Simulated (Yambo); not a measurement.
Yambo run on NaNO₃ (space group R-3c, No. 167). The wavefunctions come from this Quantum ESPRESSO step (LDA, PseudoDojo standard norm-conserving files, scalar-relativistic):

```
&CONTROL
  calculation = 'nscf'
  pseudo_dir = './pseudo'
  outdir = './out'
/
&SYSTEM
  ibrav = 0
  nat = 10
  ntyp = 3
  ecutwfc = 88.0
  ecutrho = 352.0
  occupations = 'fixed'
  force_symmorphic = .true.
  nbnd = 184
/
&ELECTRONS
  conv_thr = 1e-08
  diago_full_acc = .true.
  diago_thr_init = 1e-08
/
ATOMIC_SPECIES
N 14.0070 N.upf
O 15.9990 O.upf
Na 22.9898 Na.upf
CELL_PARAMETERS angstrom
  2.524330040000   1.457422628000   5.436517000000
 -2.524330040000   1.457422628000   5.436517000000
  0.000000000000  -2.914845256000   5.436517000000
ATOMIC_POSITIONS crystal
N   0.250000000000   0.250000000000   0.250000000000
N   0.750000000000   0.750000000000   0.750000000000
O   0.250000000000   0.000703000000   0.499297000000
O   0.750000000000   0.999297000000   0.500703000000
O   0.499297000000   0.250000000000   0.000703000000
O   0.500703000000   0.750000000000   0.999297000000
O   0.000703000000   0.499297000000   0.250000000000
O   0.999297000000   0.500703000000   0.750000000000
Na   0.000000000000   0.000000000000   0.000000000000
Na   0.500000000000   0.500000000000   0.500000000000
K_POINTS automatic
2 2 2 0 0 0
```

Yambo input:

```
rim_cut
gw0
dyson
el_el_corr
HF_and_locXC
ppa
em1d
RandQpts= 1000000
RandGvec= 1 Ry
EXXRLvcs= 88 Ry
VXCRLvcs= 352 Ry
Chimod= "HARTREE"
% BndsRnXp
 3 | 183 |
%
NGsBlkXp= 7 Ry
% LongDrXp
 1.0 | 1.0 | 1.0 |
%
PPAPntXp= 27.2114 eV
% GbndRnge
 1 | 183 |
%
GTermKind= "BG"
DysSolver= "n"
ExtendOut
% QPkrange
 1 | 1 | 32 | 33 |
 2 | 2 | 32 | 33 |
%
```

k points by index: 1 = Γ, 2 = L.

Table of the .qp output:

```
#    K-point    Band    Eo [eV]    E [eV]    E-Eo [eV]    Vxc [eV]    Vnlxc [eV]    Sc|Eo [eV]    Sc|E [eV]    dSc/dw|Eo [eV]    Re(Z)    Im(Z)
#
    1    32    -0.275088    -2.126123    -1.851035    -19.66555    -26.21894    4.276074    4.702358    -6.266206    0.812822    -0.001128
    1    33    2.955710    5.416019    2.460310    -17.46723    -12.42458    -2.086882    -2.582338    -5.479700    0.832378    -0.878641E-3
    2    32    0.000000    -1.809526    -1.809526    -20.22726    -26.77735    4.321335    4.740559    -6.303781    0.811911    -0.001118
    2    33    3.584019    6.167291    2.583272    -18.89514    -13.83425    -1.925707    -2.477621    -5.813570    0.823963    -0.912253E-3
```
(The two width columns are left out.) Convergence of these settings isn't established.

Geometry of the Materials Project entry, not relaxed at this level.
